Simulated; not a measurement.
The relaxed structure here is a generated cell of MgZn2: the first start was made by placing the elements on the sites of a structure type, and the end was not matched to a known phase here, so it may be hypothetical. Known forms of MgZn2 include space group No. 194.

One stationary structure of MgZn2. Space group P-3m1 (No. 164). Computed with PBE (plane waves to 420 eV, PAW, scalar-relativistic).

```cif
data_MgZn2
_chemical_formula_sum 'Mg1 Zn2'
_space_group_name_H-M_alt 'P 1'
_space_group_IT_number 1
_cell_length_a 3.03804
_cell_length_b 3.03804
_cell_length_c 6.64018
_cell_angle_alpha 90.000
_cell_angle_beta 90.000
_cell_angle_gamma 120.000
loop_
_space_group_symop_operation_xyz
  'x, y, z'
loop_
_atom_site_label
_atom_site_type_symbol
_atom_site_fract_x
_atom_site_fract_y
_atom_site_fract_z
_atom_site_occupancy
Mg1 Mg 0.00000 0.00000 0.00000 1
Zn1 Zn 0.33333 0.66667 0.34442 1
Zn2 Zn 0.66667 0.33333 0.65558 1
```

| Quantity | Value |
|---|---|
| Volume per atom | 17.69 Å³ |
| Band gap | zero (metallic) |
| Density of states at the Fermi level | about 0.35 states/eV/atom (0.05 eV Fermi–Dirac broadening, 18×18×7 k-mesh) |
| Shortest distances | Zn–Zn 2.71 Å; Mg–Zn 2.88 Å; Mg–Mg 3.04 Å |
| k-mesh | 18×18×7 |

No spin polarisation in the result.

The run could not lose the symmetry of its start, so the end can be a saddle point.
